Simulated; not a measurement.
ZnS:
```
ZnS
1.0
    1.91737     1.10700    15.68829
   -1.91737     1.10700    15.68829
    0.00000    -2.21399    15.68829
Zn S
5 5
Direct
  0.99994   0.99994   0.99994
  0.26667   0.26667   0.26667
  0.53337   0.53337   0.53337
  0.13333   0.13333   0.13333
  0.39998   0.39998   0.39998
  0.94995   0.94995   0.94995
  0.21674   0.21674   0.21674
  0.48336   0.48336   0.48336
  0.08334   0.08334   0.08334
  0.34998   0.34998   0.34998
```

Relaxed with HSE06. Special points in fractions of this cell's reciprocal vectors: Γ (0.000, 0.000, 0.000); T (0.500, 0.500, 0.500); H2 (0.830, 0.170, 0.500); H0 (0.500, -0.170, 0.170); L (0.500, 0.000, 0.000); S0 (0.335, -0.335, 0.000); S2 (0.665, 0.000, 0.335); F (0.500, 0.000, 0.500).

Q: List the band energies nearest the valence-band maximum at these points for HSE06 in a plane-wave PAW code.

A: In eV from the valence-band maximum; about four levels below and three above (degenerate sets whole), none deeper than 8.9 eV; points with the same levels are listed once.

```
k                         below           above
--  ---------------------------  --------------
Γ   -0.34 -0.34 -0.05 0.00 0.00  3.33 4.39 4.48
T       -0.10 -0.10 -0.09 -0.09  3.94 4.00 4.33
H2      -2.04 -1.80 -1.59 -1.44  5.49 5.74 6.08
L       -1.44 -1.44 -1.41 -0.91  4.47 4.77 4.86
S0      -2.07 -1.81 -1.59 -1.43  5.48 5.83 5.88
F       -1.61 -1.26 -1.07 -1.06  4.46 4.80 4.85
```

Space group R3m. The workflow started from an entry of the Crystallography Open Database (COD), which files this formula under 4 space groups. It is not the phase usual at ambient conditions (space group No. 186, 216). Symmetry was held in the HSE06 relaxation; its stability against distortions is not shown here. The hybrid was solved on a coarse mesh, the path and, where they were found, the r²SCAN edge points; its band edges are the extreme levels among these.

Potentials: the later of the program's two PAW sets.
